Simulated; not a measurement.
**HfO2 with Au replacing Hf: which input changes reach the field gradients?**

Cell: a supercell of HfO2 (baddeleyite type, P2_1/c) built from a structure deposited in the COD, with all atoms left at the host's positions.

```
CELL_PARAMETERS angstrom
-5.97666 5.18570 5.21387
4.25934 -5.18570 5.21387
5.97666 5.18570 -5.21387
ATOMIC_POSITIONS crystal
Au 0.12385 0.24175 0.15760
Hf 0.62385 0.74175 0.15760
Hf 0.62385 0.24175 0.65760
Hf 0.12385 0.74175 0.65760
Hf 0.41585 0.50825 0.63210
Hf 0.91585 0.00825 0.63210
Hf 0.91585 0.50825 0.13210
Hf 0.41585 0.00825 0.13210
Hf 0.87615 0.75825 0.84240
Hf 0.37615 0.25825 0.84240
Hf 0.37615 0.75825 0.34240
Hf 0.87615 0.25825 0.34240
Hf 0.58415 0.49175 0.36790
Hf 0.08415 0.99175 0.36790
Hf 0.08415 0.49175 0.86790
Hf 0.58415 0.99175 0.86790
O 0.61910 0.46440 0.60340
O 0.11910 0.96440 0.60340
O 0.11910 0.46440 0.10340
O 0.61910 0.96440 0.10340
O 0.13900 0.28560 0.40470
O 0.63900 0.78560 0.40470
O 0.63900 0.28560 0.90470
O 0.13900 0.78560 0.90470
O 0.38090 0.53560 0.39660
O 0.88090 0.03560 0.39660
O 0.88090 0.53560 0.89660
O 0.38090 0.03560 0.89660
O 0.86100 0.71440 0.59530
O 0.36100 0.21440 0.59530
O 0.36100 0.71440 0.09530
O 0.86100 0.21440 0.09530
O 0.33915 0.21045 0.20290
O 0.83915 0.71045 0.20290
O 0.83915 0.21045 0.70290
O 0.33915 0.71045 0.70290
O 0.49245 0.53955 0.87870
O 0.99245 0.03955 0.87870
O 0.99245 0.53955 0.37870
O 0.49245 0.03955 0.37870
O 0.66085 0.78955 0.79710
O 0.16085 0.28955 0.79710
O 0.16085 0.78955 0.29710
O 0.66085 0.28955 0.29710
O 0.50755 0.46045 0.12130
O 0.00755 0.96045 0.12130
O 0.00755 0.46045 0.62130
O 0.50755 0.96045 0.62130
```

Atom numbers follow the list; atoms alike are taken as one site, whose name carries the number of the first.

Reference run. Level of theory: DFT, PBE, plane waves and PAW, scalar-relativistic, 420 eV cutoff, Γ-centred 3×3×3 k-points, Fermi–Dirac smearing 0.01 eV, cell charge -1.

It gives V_zz (10²¹ V/m²) Au -27.2 (η 0.52), Hf11 13.73 (η 0.47), O33 9.46 (η 0.31), among others. Each of these runs changes the input as listed (caps on SCF iterations aside):

A. magnetization: not typed → {spin_polarized: true}
B. hamiltonian.xc: pbe → PBE-sol

Question: Which of these changes matter for the gradients?

Answer: 

| run | Au V_zz (η) | Hf11 V_zz (η) | O33 V_zz (η) | largest change of a gradient tensor, all atoms | note |
| --- | --- | --- | --- | --- | --- |
| A | 17.54 (0.43) | 13.70 (0.50) | 8.77 (0.33) | 20 | converged; a gap opens; absolute moment 0.0 → 2.1 μB; on Au the largest value lies along another axis |
| B | – | – | – | – | refused: hamiltonian.xc: unknown variant `PBE-sol` |

Run A moves a gradient tensor by up to 20.40, on Au (V_zz from -27.2 to 17.54, along another axis). Run B holds an unknown functional.

On the reference run: The run isn't spin-polarised, and a state with spin may lie lower. The defect repeats with the cell of 48 atoms, so it feels its images: sites between two images don't show the values beside a lone defect, and zeros or small values of η there can come from the images' arrangement. Hf and O carry a gradient in the pure host already, so the values there aren't the defect's effect alone. A uniform background compensates the cell's charge. The defect cell has no gap above 0.1 eV on its mesh, so the values can hang on the smearing and the k-mesh. Spin–orbit coupling is left out, which by the program's warning shifts gradients at and beside heavy atoms such as Au by some per cent, and by up to a factor of two. The cell keeps the host's lattice, and with the defect in it the PBE pressure is 6 GPa (in a charged cell this depends on the convention for the mean potential). The neighbours have not yet relaxed around the defect (largest force 2.8 eV/Å), and relaxing can change the values around it severalfold.
